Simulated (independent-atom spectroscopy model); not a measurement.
X-ray fluorescence of K₂MoO₄

Material: K₂MoO₄, density 3.103 g/cm³ (from a cell in the Crystallography Open Database). Simulated primary fluorescence of a thick homogeneous sample (Sherman equation, xraylib cascade cross sections); no secondary enhancement or detector response. Only a fixed set of main lines is modelled (Kα, Kβ; from Sc Lℓ, Lη, Lα, Lβ1-4,6,15, Lγ1-3; from Gd Mα and Mβ, which are rough), and Siegbahn partners within 80 eV are merged at their weighted mean. Lines under 1 keV or 0.3 % are left out.

Input settings:

```yaml
task: "xrf"
elements: ["K", "Mo", "O"]
counts: [2, 1, 4]
density: 3.103   # g/cm^3
photon_energy: 59.54   # keV
incidence_angle: 45   # deg
take_off_angle: 45   # deg
```

Conditions: 59.54 keV photons, incidence 45°, take-off 45° from the surface.

| energy (keV) | assignment | relative intensity | depth (μm) |
| --- | --- | --- | --- |
| 17.374 | Mo Kα2 | 51.7 | 150 |
| 17.479 | Mo Kα1 | 100.0 | 150 |
| 19.601 | Mo Kβ1,3 | 33.6 | 200 |
| 19.965 | Mo Kβ2 | 5.3 | 200 |

The depth is the 1/e sampling depth of each line in this geometry.

No peak is listed for K, O: its lines are not excited, lie outside the range or fall under the cut.
